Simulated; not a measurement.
**Field gradients of MoS2 with hydrogen replacing S from run to run**

Cell of run 1: a supercell of MoS2 (space group P6_3/mmc) built from an entry of the Crystallography Open Database (COD), with all atoms left at the host's positions.

```cif
data_Mo8HS15
_symmetry_space_group_name_H-M 'P3m1'
_symmetry_Int_Tables_number 156
_cell_length_a 6.3380
_cell_length_b 6.3380
_cell_length_c 12.3240
_cell_angle_alpha 90.000
_cell_angle_beta 90.000
_cell_angle_gamma 120.000
loop_
_atom_site_label
_atom_site_type_symbol
_atom_site_symmetry_multiplicity
_atom_site_Wyckoff_symbol
_atom_site_fract_x
_atom_site_fract_y
_atom_site_fract_z
Mo1 Mo 1 a 0.0000 0.0000 0.2500
Mo2 Mo 3 d 0.0000 0.5000 0.2500
Mo5 Mo 3 d 0.1667 0.8333 0.7500
Mo8 Mo 1 c 0.6667 0.3333 0.7500
H H 1 a 0.0000 0.0000 0.6230
S10 S 3 d 0.0000 0.5000 0.6230
S13 S 3 d 0.1667 0.8333 0.1230
S16 S 1 c 0.6667 0.3333 0.1230
S17 S 1 a 0.0000 0.0000 0.8770
S18 S 3 d 0.0000 0.5000 0.8770
S21 S 3 d 0.1667 0.8333 0.3770
S24 S 1 c 0.6667 0.3333 0.3770
```

One atom of each set is listed.

Relaxed positions (PBE, cell held):

Mo1 (0.0000, 0.0000, 0.2493)
Mo2 (0.0001, 0.5000, 0.2493)
Mo5 (0.1648, 0.8352, 0.7459)
Mo8 (0.6667, 0.3333, 0.7479)
H (0.0000, 0.0000, 0.6675)
S10 (0.9978, 0.4989, 0.6203)
S13 (0.1667, 0.8333, 0.1229)
S16 (0.6667, 0.3333, 0.1228)
S17 (0.0000, 0.0000, 0.8740)
S18 (0.0068, 0.5034, 0.8733)
S21 (0.1666, 0.8334, 0.3758)
S24 (0.6667, 0.3333, 0.3757)

All runs are DFT with the program (plane waves and PAW, scalar-relativistic unless spin–orbit coupling is named, Γ-centred meshes, Fermi–Dirac smearing where given) in this cell, at cell charge +1.

Run 1: PBE, atoms at the host's positions; 420 eV, 4×4×2 k-points, smearing 0.01 eV.
Run 2: PBE, atoms relaxed; 420 eV, 4×4×2 k-points, smearing 0.01 eV.
Run 3: r2SCAN, at the relaxed atoms; 500 eV, 4×4×2 k-points, smearing 0.01 eV.

```csv
run,Mo5 V_zz (η),H V_zz (η),S10 V_zz (η),S17 V_zz (η),S18 V_zz (η)
1,-11.32 (0.69),-0.043 (0.00),-4.02 (0.60),-4.62 (0.00),-6.60 (0.53)
2,-9.56 (0.54),-0.25 (0.00),-3.92 (0.58),-5.03 (0.00),-6.80 (0.36)
3,?,?,?,?,?
```

V_zz in 10²¹ V/m²; 5 of the 12 sets of like atoms are followed.

Q: Estimate the row of run 3.

A: Mo5: -9.72 (0.51); H: -0.27 (0.00); S10: -4.13 (0.47); S17: -5.10 (0.00); S18: -6.95 (0.31). It lies nearest to run 2, from whose tensors on these sites it differs by 0.28 at most (largest principal value of the difference, on S10). Taken one at a time, the positions of the atoms (as given or relaxed) move the tensors on these sites by up to 2.23 (largest principal value of the change, on Mo5), the functional (r2SCAN with its higher cutoff) by 0.28 (S10).

The defect repeats with the cell of 24 atoms, so it feels its images: sites between two images don't show the values beside a lone defect, and zeros or small values of η there can come from the images' arrangement. Mo and S carry a gradient in the pure host already, so the values there aren't the defect's effect alone. A uniform background compensates the cell's charge. Without spin–orbit coupling (the program notes it for Mo) the gradients can shift by some per cent, and by up to a factor of two, as the program warns. The relaxation keeps the site symmetry 3m of the start, so the impurity can move only along its axis; a distortion that would localise the partly filled state isn't explored. In run 1 the atoms aren't at the calculated equilibrium (largest force 1.7 eV/Å). In runs 1, 2, 3 the defect cell has no gap above 0.1 eV, so the values hang on the smearing and the k-mesh. The run isn't spin-polarised, and a state with spin may lie lower.

Time and hardware: 3 timed runs behind this (inputs of 24 atoms) took 83 s to 3.6 min of wall time each, on one thread of Arm Neoverse V1. Launch command: `dft run input.yaml --threads 1 --pin off --max-ram 3072MiB --backend cpu --events-out ev --progress --plain --runs-dir out`. The machines were shared, so the times are rough. The program was a development build.
